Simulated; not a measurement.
## CmSe2 in the fluorite structure

Level of theory: DFT, PBE+U (U_eff = 4 eV on Cm 5f), scalar-relativistic, collinear spin; plane waves to 420 eV with PAW datasets, 8×8×8 k-mesh, Gaussian smearing of 0.05 eV. The datasets are the program's generated set soft_2.

```yaml
crystal:
  lattice:
    - [0.00000, 3.49365, 3.49365]
    - [3.49365, 0.00000, 3.49365]
    - [3.49365, 3.49365, 0.00000]
  atoms:
    - { symbol: Cm, position: [0.00000, 0.00000, 0.00000] }
    - { symbol: Se, position: [0.25000, 0.25000, 0.25000] }
    - { symbol: Se, position: [0.75000, 0.75000, 0.75000] }
```

This is a trial structure; measured cells of the compound in the Crystallography Open Database are in space group P4/nmm.

Magnetic state: ferromagnetic, site spin moments Cm 6.82; Se -0.22 μB.

The run above is the reference. The same cell was run again with other input settings; several of them aren't fit for production, so the rows show the settings' effect and aren't properties of the material.

| keys changed | outcome | ΔE (meV/atom) | P (GPa) | gap on the mesh (eV) | cell moment (μB) | largest force component (eV/Å) | SCF iterations | rough core-seconds | new warnings |
| --- | --- | --- | --- | --- | --- | --- | --- | --- | --- |
| none (reference) | converged | 0.0 | -0.1 | metal | 6.52 | 0.000 | – | – | – |
| accuracy: "low"; hamiltonian.dispersion: "d4" | converged | – | -3.3 | metal | 6.52 | 0.000 | 12 | 17 | given moment on shells |
| kpoints.mp_grid.grid: [8, 8, 8] → [6, 6, 6]; hamiltonian.xc: "pbe" → "lda" | converged | – | -5.0 | metal | 6.83 | 0.000 | 12 | 10 | given moment on shells |
| scf.convergence.dr2_threshold: 0.0001 | converged | 0.0 | -0.1 | metal | 6.52 | 0.000 | 10 | 18 | force scf threshold loose; given moment on shells; stress scf threshold loose |
| scf.convergence.dr2_threshold: 1e-11; scf.mixing.algorithm: "broyden"; scf.mixing.beta: 0.9 | converged | 0.0 | -0.1 | metal | 6.52 | 0.000 | 17 | 23 | given moment on shells |

ΔE is the energy with the smearing extrapolated to zero. It is left out where the change alters the Hamiltonian or the spin treatment. The varied runs start from atomic densities (corrected by the program's trained start where that serves), with the default search for lower states unless a row changes it, while the reference went on from a saved state, so a magnet may end in another state whatever the setting.

**Question.** What happens with these changes: basis.ecutwfc: 420 → "350 eV"?

**Answer.** outcome converged, ΔE (meV/atom) 7.1, P (GPa) -0.1, gap on the mesh (eV) metal, cell moment (μB) 6.52, largest force component (eV/Å) 0.000, SCF iterations 13, rough core-seconds 16, new warnings cutoff below recommended; given moment on shells.

**Question.** What happens with these changes: kpoints.mp_grid.grid: [8, 8, 8] → [4, 4, 4]; hamiltonian.hubbard: {"sites": [{"species": "Cm", "l": "f", "u_eff": 4.0}]} → {"sites": [{"species": "Cm", "l": "f", "u_eff": 5.0}], "double_counting": "fll"}?

**Answer.** outcome converged, P (GPa) 0.0, gap on the mesh (eV) metal, cell moment (μB) 6.29, largest force component (eV/Å) 0.000, SCF iterations 38, rough core-seconds 27, new warnings given moment on shells.

The pair part of a dispersion correction pulls inward (a three-body part mostly pushes out), and in metals and ionic crystals with large ions it often overbinds.

2 further runs (cut off, refused for memory, with changed atoms or starts, or in doubt) are left out.

Of the reference: These numbers lack spin–orbit coupling. The run wasn't fully tested for a lower electronic state. Site moments are of spin, integrated over atomic spheres.

Hardware for the timed runs behind this: 2 threads of Arm Neoverse V1. The hosts were shared, and the program was a development build.
